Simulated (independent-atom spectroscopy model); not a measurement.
Simulated for a thin specimen: atoms × partial cross section (first Born approximation, Dirac-Hartree-Slater continuum), single scattering, no white lines or giant resonances. Listed are K, p, d and f edges from 35 to 3200 eV; where a pair is split by more than 0.35 of the window only the lower edge is given, and overlap of windows is ignored. Conditions: 200 keV beam, collection semi-angle 10 mrad, window 50 eV.

Q: Every element of the compound shows at least one peak. Which elements are present, and in what ratio?

| edge (eV) | relative intensity |
| --- | --- |
| 66 | 100.0 |
| 121 | 20.2 |
| 853 | 5.3 |
| 1217 | 0.68 |

In this model the signal per atom, relative to the largest, is 1.00 for the peak at 66, 0.403 for the peak at 121.

A: Ni₂Ge. Assignments: 66 Ni M2,3, 121 Ge M2,3, 853 Ni L2,3, 1217 Ge L3. Intensity over signal per atom gives Ni 100.0/1.00 ≈ 100, Ge 20.2/0.403 ≈ 50, in the ratio 2 : 1.
